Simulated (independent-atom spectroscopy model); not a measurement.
Model calculation of the refractive index n = 1 − δ + i β from Henke atomic scattering factors, independent atoms; the tables cover 30 eV to 30 keV.

The intended calculation: LaTiS₃, density 4.659 g/cm³, photon energy 1253.6 eV.

**Question.** This was typed. What does the program do?

```yaml
formula: La3TiS
density: 4.659   # g/cm3
photon_energy: 1253.6   # eV
```

**Answer.** It runs and returns δ = 3.750e-04, β = 2.156e-04. The atom counts were typed in reverse order, La₃TiS for LaTiS₃. The sound input gives δ = 4.581e-04 and β = 1.550e-04.
